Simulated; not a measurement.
Input and command of a plane-wave DFT calculation:

```yaml
crystal:
  lattice:
    - [4.46060978, 0.0, 0.0]
    - [-2.23030489, 3.8630013858, 0.0]
    - [0.0, 0.0, 5.981002329]
  atoms:
    - { symbol: Sc, position: [0.3333333333, 0.6666666667, 0.2533755473] }
    - { symbol: Sc, position: [0.6666666667, 0.3333333333, 0.7466244527] }
    - { symbol: Pt, position: [0.0, 0.0, 0.0] }
basis:
  ecutwfc: 420
kpoints:
  mp_grid: { grid: [6, 6, 4] }
hamiltonian:
  xc: pbe
scf:
  occupations: { method: gaussian, width: 0.1 }
output:
  forces: true
  stress: true
  eigenvalues: true
```

```bash
dft run input.yaml --threads 1 --pin off --max-ram 2560MiB --backend cpu --events-out ev --progress --plain --runs-dir out
```

Processor: Arm Neoverse V2, 1 thread, on a host shared with other jobs.

Q: Estimate time, memory and problem size.

A: About 2.6 s on 1 thread of Arm Neoverse V2 (shared host), peak memory 0.36 GiB. It solves 24 bands at 24 k points (the mesh reduced by the symmetry that the task leaves, which can be less than the crystal's) with about 2041 plane waves, in 8 SCF iterations.
